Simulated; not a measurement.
FSi2:
```xyz
6
Lattice="3.9034 0.0000 0.0000 -1.9517 3.3805 0.0000 0.0000 0.0000 40.0000" Properties=species:S:1:pos:R:3 pbc="T T F"
Si     1.9517     1.1268    18.0732
Si     0.0000     0.0000    18.8181
Si     0.0000     0.0000    21.1819
Si     0.0000     2.2537    21.9268
F      1.9517     1.1268    16.4520
F      0.0000     2.2537    23.5480
```
The layer is periodic in x and y and isolated along z.

In-plane strain on the PBE-relaxed layer, atoms relaxed; PBE in a plane-wave PAW code. Band edges on the k-mesh, from the upper vacuum level. Strained cells keep their symmetry and size, so buckling under compression is not allowed; words on stability below refer to the unstrained layer.

| strain x / y (%) | ΔE (meV/atom) | tension xx (N/m) | tension yy (N/m) | thickness (Å) | VBM (eV) | CBM (eV) |
|---|---|---|---|---|---|---|
| -4 / -4 | 32.1 | -6.28 | -6.28 | 7.20 | -6.32 | -5.37 |
| -2 / -2 | 7.7 | -2.93 | -2.93 | 7.15 | -6.45 | -5.34 |
| -1 / 0 | ___ | ___ | ___ | ___ | ___ | ___ |
| 0 / 0 | 0.0 | -0.01 | -0.01 | 7.10 | -6.54 | -5.41 |
| 1 / 0 | 0.7 | 1.05 | 0.25 | 7.08 | -6.52 | -5.50 |
| 2 / 2 | 7.1 | 2.48 | 2.48 | 7.05 | -6.59 | -5.46 |
| 4 / 4 | ___ | ___ | ___ | ___ | ___ | ___ |

Q: Some entries are withheld; supply them.

A: 
- -1 / 0, ΔE (meV/atom): 0.8
- -1 / 0, tension xx (N/m): -1.11
- -1 / 0, tension yy (N/m): -0.29
- -1 / 0, thickness (Å): 7.11
- -1 / 0, VBM (eV): -6.48
- -1 / 0, CBM (eV): -5.43
- 4 / 4, ΔE (meV/atom): 27.2
- 4 / 4, tension xx (N/m): 4.54
- 4 / 4, tension yy (N/m): 4.54
- 4 / 4, thickness (Å): 7.01
- 4 / 4, VBM (eV): -6.61
- 4 / 4, CBM (eV): -5.72

Space group P-3m1 (diamond (111) sheet of 2 bilayers). The layer was typed in or built on a layer type; whether it exists free-standing was not checked. The PBE relaxation kept the symmetry of its start; its stability against distortions is not shown here.

Potentials: the later of the program's two PAW sets.

Edges and masses are those of Kohn–Sham bands, whose gap is no quasiparticle gap.
